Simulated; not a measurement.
Energy ranking of BeZnSe2 structures

Level of theory: DFT PBE, scalar-relativistic, plane waves, PAW. Settings: cutoff 420 eV, Γ-centred meshes spaced at most about 0.3 Å⁻¹, and about 0.25 Å⁻¹ or finer for metals (2π included), Gaussian smearing. No spin polarisation.

Formation energies are uncorrected and refer to the elements' standard structures at the same level.

All energies are static (0 K, no zero-point motion). Larger cells and other orderings weren't all tried, so the list isn't exhaustive. No dispersion correction is applied, so the spacing and binding between layers, chains or molecules are poorly described (P4/nmm at 26.0 Å³/atom, Immm, P4/nmm at 21.9 Å³/atom, I4/mmm), and this can change margins and order among such cells. Kohn–Sham gaps at this level usually fall short of measured ones. The zero gap of Immm, I4/mmm may come from the functional, which often closes small gaps. The reference form of Se is held partly by dispersion forces, which this level lacks.

Invented guesses were relaxed alike, and ends that match in structure were merged. ΔE counts from the first row. Coordination counts Se atoms around Be and Zn (those within 1.25 times the shortest such distance or 1.15 times the sum of covalent radii; a plus sign parts nearer from farther groups; the shortest distance is added where it is long for a bond). The ends were matched against large subsets of the Crystallography Open Database and the Materials Project, so a missing match doesn't prove that a structure is unreported.

| # | reached from | type and space group | atoms | Å³/atom | coordination | ΔE (meV/atom) | gap on mesh (eV) | in databases | checks |
| --- | --- | --- | --- | --- | --- | --- | --- | --- | --- |
| 1 | Be and Zn ordered on zinc blende sites | P-4m2 (No. 115) | 4 | 20.3 | Be 4, Zn 4 | 0 | 2.27 | no match | phonons real on a 2×2×1 q mesh, imaginary between its points (to 11i cm⁻¹, which can come from the interpolation) |
| 2 | Be and Zn ordered on wurtzite sites | P3m1 (No. 156) | 4 | 20.4 | Be 4, Zn 4 | 22 | 2.13 | no match | - |
| 3 | ScFeC2 type (P4/nmm) | P4/nmm (No. 129) | 8 | 26.0 | Be 1+4, Zn 4 | 439 | 0.95 | no match | - |
| 4 | random cell | Immm (No. 71) | 4 | 26.5 | Be 4, Zn 4 | 640 | 0.00 | no match | - |
| 5 | YCuAs2 type (P4/nmm) | P4/nmm (No. 129) | 8 | 21.9 | Be 4, Zn 4 | 680 | 0.00 | no match | - |
| 6 | random cell | I4/mmm (No. 139) | 4 | 32.8 | Be 4, Zn 4 | 706 | 0.00 | no match | - |
| 7 | random cell | P6mm (No. 183) | 4 | 22.0 | Be 6 from 2.8 Å, Zn 6+6 from 3.2 Å | 1201 | 0.00 | no match | - |
| 8 | random cell | P-6m2 (No. 187) | 4 | 24.8 | Be 6 from 2.7 Å, Zn 2 | 1355 | 0.00 | no match | - |
| 9 | random cell | P6/mmm (No. 191) | 4 | 23.0 | Be 12 from 3.6 Å, Zn 6 | 1482 | 0.00 | no match | - |

The lowest: Space group P-4m2 (No. 115), tetragonal, a = 3.837 Å, c = 5.516 Å. Be is surrounded by 4 Se at 2.28 Å; Zn has 4 Se at 2.45 Å; around Se lie 2 Be at 2.28 Å and 2 Zn at 2.45 Å. Its energy over the elements is −0.725 eV/atom. A negative formation energy is needed for stability but isn't enough: competing phases decide. An observed structure of this formula, if there is one, may be missing.

```cif
data_structure
_symmetry_space_group_name_H-M 'P 1'
_symmetry_Int_Tables_number 1
_cell_length_a 3.8372
_cell_length_b 3.8372
_cell_length_c 5.5159
_cell_angle_alpha 90.000
_cell_angle_beta 90.000
_cell_angle_gamma 90.000
_cell_volume 81.22
loop_
_atom_site_label
_atom_site_type_symbol
_atom_site_fract_x
_atom_site_fract_y
_atom_site_fract_z
_atom_site_occupancy
Be1 Be 0.00000 0.00000 0.00000 1
Zn1 Zn 0.50000 0.50000 0.50000 1
Se1 Se 0.00000 0.50000 0.77716 1
Se2 Se 0.50000 0.00000 0.22284 1
```

The second: Space group P3m1 (No. 156), trigonal, a = 3.846 Å, c = 6.370 Å. Be is surrounded by 4 Se at 2.24–2.33 Å; Zn is surrounded by 4 Se at 2.42–2.46 Å; Se on its first site is surrounded by 3 Be at 2.33 Å and 1 Zn at 2.46 Å; Se on its second site has 1 Be at 2.24 Å and 3 Zn at 2.42 Å. Counting Se atoms around Be and Zn, the first and the second both have Be 4, Zn 4. Cells relaxed within their symmetry can be saddle points.

```yaml
crystal:
  lattice:
    - [3.84603, 0.00000, 0.00000]
    - [-1.92301, 3.33076, 0.00000]
    - [0.00000, 0.00000, 6.37012]
  atoms:
    - { symbol: Be, position: [0.00000, 0.00000, 0.50578] }
    - { symbol: Zn, position: [0.66667, 0.33333, 0.01012] }
    - { symbol: Se, position: [0.66667, 0.33333, 0.39687] }
    - { symbol: Se, position: [0.00000, 0.00000, 0.85723] }
```

Some candidate types were left out of the draw beforehand, so a known form may be missing.
